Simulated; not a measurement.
# How ReOs stores the work of compression

All numbers below come from DFT PBEsol, scalar-relativistic, plane waves, PAW. (420 eV cutoff, 18×18×10 k-mesh, Gaussian smearing of 0.10 eV, no spin polarisation)

The relaxed crystal:

```
Re Os
1.0
     2.74400    0.00000    0.00000
    -1.37200    2.37637    0.00000
     0.00000    0.00000    4.35296
Re Os
1 1
Cartesian
  1.3720 0.7921 2.1765
  0.0000 0.0000 0.0000
```

Cell and atoms were relaxed at each target pressure within the start's symmetry (P-6m2), at zero temperature; other phases can be more stable under pressure. H = E + PV with P the target; E is the free energy at the smearing used, whose derivative the pressure is, per atom and counted from zero pressure.

Spin–orbit coupling is left out, which can shift energies with elements as heavy as these.

| P (GPa) | V (Å³/atom) | E − E0 (meV) | H − H0 (meV) |
| --- | --- | --- | --- |
| 0 | 14.192 | 0.0 | 0.0 |
| 3 | 14.093 | 0.9 | 264.8 |
| 8 | 13.932 | 6.4 | 702.1 |
| 15 | 13.726 | 21.2 | 1306.2 |
| 30 | 13.328 | 76.5 | 2572.0 |
| 60 | 12.681 | 255.6 | 5004.4 |

Problem. Thermodynamics gives dH/dP = V along a relaxed path. Integrate V over P by the trapezoid rule and compare with the computed enthalpies.

Solution. With 1 eV/Å³ = 160.22 GPa, each step adds the mean volume times ΔP / 160.22:
```tsv
P (GPa)	∫V dP (meV)	H − H0 (meV)	difference (meV)
3	264.8	264.8	0.0
8	702.1	702.1	0.0
15	1306.3	1306.2	0.1
30	2572.7	2572.0	0.6
60	5007.7	5004.4	3.2
```

V(P) curves upward, so the trapezoid rule runs high; integrating a smooth curve through the same points puts that excess at about 3.4 meV at 60 GPa, against the 3.2 meV found.

Problem. At 60 GPa, how much of the enthalpy change is stored energy and how much is the PV term?

Solution. E rises by 256 meV/atom and PV is 60 × 12.681 / 160.22 = 4749 meV/atom, so PV makes 95 % of ΔH. So between rival structures at high pressure a small difference in volume can outweigh the difference in energy: 1 % of this volume is worth 47.5 meV/atom at this pressure.

Problem. What bulk modulus do the lowest pressures give, and how is the compression shared among the axes?

Solution. From the pressures that the runs reached, -2.96 GPa (14.297 Å³) and 2.99 GPa (14.093 Å³), B = −ΔP/Δln V = 5.95 / 0.0144 = 414 GPa, a mean over that range. The linear compressibilities −Δln(length)/ΔP are 0.84 along a, 0.84 along b, 0.74 along c (in TPa⁻¹). With fixed angles they add up to 1/B: 2.42 against 2.42. Softest: a and b, at 35 % of the volume change per axis.

Cost: 7 of the runs behind this (inputs of 2 atoms) took 51 to 78 s of wall time each (median 67 s), on one thread (processor not recorded). Among them: PBEsol cell relaxation, 71 s. Launch command: `dft run input.yaml --threads 1 --pin off --max-ram 1331MiB --backend cpu --events-out ev --progress --plain --runs-dir out`. The program was a development build.
